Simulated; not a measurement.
A starting guess for BAs:

```xyz
2
Lattice="2.9789 0.0000 0.0000 -1.4895 2.5798 0.0000 0.0000 0.0000 2.9073" Properties=species:S:1:pos:R:3 pbc="T T T"
B      0.0000     0.0000     0.0000
As     1.4895     0.8599     1.4536
```

Question: What pressure does PBE (plane waves, PAW) find here?

Answer: 19.9 GPa.

Question: Cell and atoms are relaxed under the start's symmetry. What changes?

Answer: The volume grows by 14.5 % and the energy changes by -99 meV/atom; space group P-6m2. Structure at the end of this first relaxation, on a coarse k-mesh:
```xyz
2
Lattice="3.1775 0.0000 0.0000 -1.5888 2.7518 0.0000 0.0000 0.0000 2.9246" Properties=species:S:1:pos:R:3 pbc="T T T"
B      0.0000     0.0000     0.0000
As     1.5888     0.9173     1.4623
```

The cell is a constructed one: a structure type filled with these elements; neither database checked (COD, Materials Project) lists it. It is not the phase usual at ambient conditions (space group No. 216). The PBE relaxation kept the symmetry of its start; its stability against distortions is not shown here.

Potentials: the later of the program's two PAW sets.
